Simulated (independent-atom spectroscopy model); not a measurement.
Model calculation of the angle-resolved photoelectron peak ratio of a uniform film on a substrate, with effective attenuation lengths from TPP-2M inelastic mean free paths (nominal band gaps) corrected for elastic scattering by the single-scattering albedo, Dirac-Hartree-Slater cross sections, magic-angle geometry in the dipole approximation. Angles are from the surface normal. Film GaAs (4.95 g/cm³) on Si (2.33 g/cm³), photon energy 1253.6 eV, peaks As 3p3/2 (film) and Si 2s (substrate).

Attenuation lengths: 2.05 nm for the film peak in the film, 2.04 nm for the substrate peak in the film and 2.33 nm in the substrate.

**Question.** The model is R = R∞·[1 − exp(−d/(L_f cos θ))]/exp(−d/(L_s cos θ)), with L_f and L_s the lengths of the film and substrate peaks in the film, and R∞ = 1.016 the ratio of the two bulk signals. How thick is the film?

```
emission angle (°)  film/substrate ratio
                 0                  13.4
                10                  14.0
                20                  16.0
                30                  20.7
                40                  31.3
                45                  42.2
                50                  61.8
                55                   102
```

**Answer.** d = 5.4 nm. At normal emission 1 − exp(−d/L_f) = 0.928 and exp(−d/L_s) = 0.0705, which gives R ≈ 13.4.
